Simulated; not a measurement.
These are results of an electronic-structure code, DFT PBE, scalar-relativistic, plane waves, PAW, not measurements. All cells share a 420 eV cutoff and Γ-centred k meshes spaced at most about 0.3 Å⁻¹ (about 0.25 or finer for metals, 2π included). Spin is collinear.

These are static total energies at zero pressure.

Two forms of NiOF2 were relaxed alike.

1. (parallel moments up to 0.8 μB)

Space group Cmcm (No. 63). a = 8.464 Å, b = 6.097 Å, c = 5.061 Å, α = 90.00°, β = 90.00°, γ = 90.00°
```tsv
atom	site	symmetry	x	y	z
Ni	4b	2/m..	0.5000	0.0000	0.0000
O	4c	m2m	0.5000	0.2084	0.2500
F	8g	..m	0.6457	0.8686	0.2500
```

2. (parallel moments up to 1.4 μB)

Space group Immm (No. 71). a = 3.005 Å, b = 3.533 Å, c = 9.982 Å, α = 90.00°, β = 90.00°, γ = 90.00°
```
atom  site  symmetry       x       y       z
  Ni    2a       mmm  0.0000  0.0000  0.0000
   O    2d       mmm  0.0000  0.5000  0.0000
   F    4j       mm2  0.0000  0.5000  0.6266
```

Problem. Which form is favoured at zero pressure, and by what margin per atom?

Solution. Cell 2 is lower, by 28 meV/atom. Cell 1 has space group Cmcm (No. 63), 16.3 Å³/atom and no gap on its mesh; cell 2 has space group Immm (No. 71), 13.2 Å³/atom and no gap. In cell 1, around Ni lie 2 O at 1.79 Å and 4 F at 1.94 Å; O is surrounded by 2 Ni at 1.79 Å; around F lie 2 Ni at 1.94 Å. In cell 2, around Ni lie 2 O at 1.77 Å and 4 F at 1.96 Å; O is surrounded by 2 Ni at 1.77 Å; F has 2 Ni at 1.96 Å. Both come from invented guesses.

For metals, differences of a few meV/atom aren't resolved. No dispersion correction is applied, so the spacing and binding between layers, chains or molecules are poorly described (Cmcm, Immm), and this can change margins and order among such cells. In such compounds of Ni a zero gap at this level may well be an artefact, since no Hubbard U is applied. The magnetic state reached may not be the lowest. Cells relaxed within their symmetry can be saddle points. Some structure types and database cells were kept out of the candidates from the start, so a known form may be missing.
